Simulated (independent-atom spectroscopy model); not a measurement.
Model calculation of the angle-resolved photoelectron peak ratio of a uniform film on a substrate, with effective attenuation lengths from TPP-2M inelastic mean free paths (nominal band gaps) corrected for elastic scattering by the single-scattering albedo, Dirac-Hartree-Slater cross sections, magic-angle geometry in the dipole approximation. Angles are from the surface normal. Film WO₃ (6.92 g/cm³) on Si (2.33 g/cm³), photon energy 5414.7 eV, peaks W 3d5/2 (film) and Si 1s (substrate).

Attenuation lengths: 4.40 nm for the film peak in the film, 4.37 nm for the substrate peak in the film and 6.42 nm in the substrate.

Problem. The model is R = R∞·[1 − exp(−d/(L_f cos θ))]/exp(−d/(L_s cos θ)), with L_f and L_s the lengths of the film and substrate peaks in the film, and R∞ = 0.9171 the ratio of the two bulk signals. How thick is the film?

```
emission angle (°)  film/substrate ratio
                 0                  7.13
                10                  7.41
                20                  8.34
                30                  10.4
                40                  14.7
                45                  18.9
                50                  26.0
                55                  39.6
```

Solution. d = 9.5 nm. At normal emission 1 − exp(−d/L_f) = 0.884 and exp(−d/L_s) = 0.114, which gives R ≈ 7.13.
